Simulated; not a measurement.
**Is this TiAl2C2 stable against decomposition?**

Computed with DFT PBE, scalar-relativistic, plane waves, PAW. Settings: cutoff 420 eV, Γ-centred meshes spaced at most about 0.3 Å⁻¹, and about 0.25 Å⁻¹ or finer for metals (2π included), Gaussian smearing. No spin polarisation.

The zero of energy is the elements' standard structures at the same level; no fitted shifts are applied.

All energies are static (0 K, no zero-point motion). The reference form of C is held partly by dispersion forces, which this level lacks.

The competitors are the elements and 16 reference phases of this chemical system (from databases or known types, among them Al4C3, Ti2Al, Ti2AlC, Ti2C, Ti3Al, Ti3Al5, Ti3AlC, Ti3AlC2), relaxed at the same level; other known phases may be missing.

The candidate was reached from: Ho2SO2 type (P-3m1).

```cif
data_structure
_symmetry_space_group_name_H-M 'P-3m1'
_symmetry_Int_Tables_number 164
_cell_length_a 3.3668
_cell_length_b 3.3668
_cell_length_c 5.5849
_cell_angle_alpha 90.000
_cell_angle_beta 90.000
_cell_angle_gamma 120.000
_cell_volume 54.82
loop_
_atom_site_label
_atom_site_type_symbol
_atom_site_symmetry_multiplicity
_atom_site_Wyckoff_symbol
_atom_site_fract_x
_atom_site_fract_y
_atom_site_fract_z
_atom_site_occupancy
Ti1 Ti 1 a 0.00000 0.00000 0.00000 1
Al1 Al 2 d 0.66667 0.33333 0.65653 1
C1 C 2 d 0.66667 0.33333 0.26460 1
```

Q: Where does it stand against these competitors?

A: Not stable. Its formation energy is -0.148 eV/atom. The lowest competing mixture at this composition is this:

| phase | space group | source | share of atoms | ΔE_f (eV/atom) |
| --- | --- | --- | --- | --- |
| Al4C3 | R-3m (No. 166) | COD | 0.5385 | -0.089 |
| TiAl3 | I4/mmm (No. 139) | Materials Project | 0.1231 | -0.396 |
| TiC | Fm-3m (No. 225) | textbook type | 0.3385 | -0.831 |

The mixture lies at -0.378 eV/atom, and the candidate lies 0.23 eV/atom above it. The candidate matches no cell in the subsets of the Crystallography Open Database and the Materials Project at hand. A phase this far over the hull is unlikely to be made.
